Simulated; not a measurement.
A starting guess for CoPdO₂:

```
CELL_PARAMETERS angstrom
      1.52652     0.88134     5.75601
     -1.52652     0.88134     5.75601
      0.00000    -1.76267     5.75601
ATOMIC_POSITIONS crystal
  Pd 0.00000 0.00000 0.00000
  Co 0.50000 0.50000 0.50000
  O  0.10660 0.10660 0.10660
  O  0.89340 0.89340 0.89340
```
Starting moments (μB, in the order of the atoms Pd Co O O): 0.0 3.0 0.0 0.0.

### Question
What pressure and largest force component does the unnamed program at the PBEsol level (PAW) find here?

### Answer
-13.7 GPa and 4.19 eV/Å.

### Question
Cell and atoms are relaxed under the start's symmetry. What changes?

### Answer
The volume shrinks by 13.2 % and the energy changes by -303 meV/atom; space group R-3m. Structure at the end of this first relaxation, on a coarse k-mesh:
```
CELL_PARAMETERS angstrom
      1.40721     0.81245     5.88010
     -1.40721     0.81245     5.88010
      0.00000    -1.62490     5.88010
ATOMIC_POSITIONS crystal
  Pd 0.00000 0.00000 0.00000
  Co 0.50000 0.50000 0.50000
  O  0.11256 0.11256 0.11256
  O  0.88744 0.88744 0.88744
```

The cell was relaxed with PBEsol under the symmetry of its start. The workflow began spin-polarised and lost its moments. No Hubbard U is applied.

Potentials: the later of the program's two PAW sets.
